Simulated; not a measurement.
BaF₂:
```
CELL_PARAMETERS angstrom
      0.00000     3.12314     3.12314
      3.12314     0.00000     3.12314
      3.12314     3.12314     0.00000
ATOMIC_POSITIONS crystal
  Ba 0.00000 0.00000 0.00000
  F  0.25000 0.25000 0.25000
  F  0.75000 0.75000 0.75000
```

Relaxed with PBE.

### Question
Give charges and volumes of the independent atoms from Bader basins, PBE (plane waves, PAW).

### Answer


```csv
atom,Bader charge (e),Bader volume (Å³)
Ba1,+1.69,24.6
F2,-0.84,17.0
```

The volumes of Ba and the two F add up to less than the cell's 60.9 Å³: a small part of the cell is assigned to no atom. Space group Fm-3m (fluorite). The cell was relaxed with PBE under the symmetry of its start. Spin–orbit coupling is left out wherever it is not named.

Potentials: the later of the program's two PAW sets.
